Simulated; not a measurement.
# (Co,Mn) mixing in the structure of CoGe

Method: DFT PBEsol, scalar-relativistic, plane waves, PAW. Run with 420 eV cutoff, 8×8×8 k-mesh, Gaussian smearing of 0.10 eV, collinear spin.

Reference structure (relaxed):

```xyz
16
Lattice="-4.5675 4.5675 0.0000 0.0000 4.5675 -4.5675 -4.5675 0.0000 -4.5675" Properties=species:S:1:pos:R:3 pbc="T T T"
Co   -3.9358    5.1993   -3.9358
Co   -3.9358    0.6318   -3.9358
Co   -2.9155    3.9358   -6.2195
Co   -2.9155    3.9358   -1.6520
Co   -6.2195    6.2195   -5.1993
Co   -1.6520    1.6520   -0.6318
Co   -5.1993    2.9155   -2.9155
Co   -0.6318    2.9155   -2.9155
Ge   -5.2981    8.4045   -5.2981
Ge   -5.2981    3.8370   -5.2981
Ge   -6.1208    5.2981   -7.5819
Ge   -6.1208    5.2981   -3.0143
Ge   -7.5819    7.5819   -8.4045
Ge   -3.0143    3.0143   -3.8370
Ge   -8.4045    6.1208   -6.1208
Ge   -3.8370    6.1208   -6.1208
```

Mn takes some of the 8 Co sites (atoms counted from 1 in the order above); cell and atoms are relaxed within the symmetry of each ordered start. The mixing energy is per mixed site over the two end members in this structure and cell, which needn't be the stable phases, so a gain doesn't show that the mixture is stable. These are small ordered cells, not random alloys.

Starting moments were lost in some runs.

End members: CoGe at 11.91 Å³/atom and MnGe at 12.80 Å³/atom.

Q: Do Co and Mn mix with a gain or a cost in energy here?

A: With a cost in all cells computed: 50.2 meV/site at x = 0.250 (sites 3 4).

Q: How well does Vegard's rule hold for the volume?

A: The excess over the straight line is +0.05 % at x = 0.250.

Run times: of two of the runs behind this (PBEsol cell relaxation; inputs of 16 atoms), the shorter took 4.6 min of wall time and the longer 5.4 min, on 2 threads of Intel Xeon Platinum 8375C (Ice Lake). Launch command: `dft run input.yaml --threads 2 --pin off --max-ram 5120MiB --backend cpu --events-out ev --progress --plain --runs-dir out`. The hosts were shared with other jobs. The program was a development build.
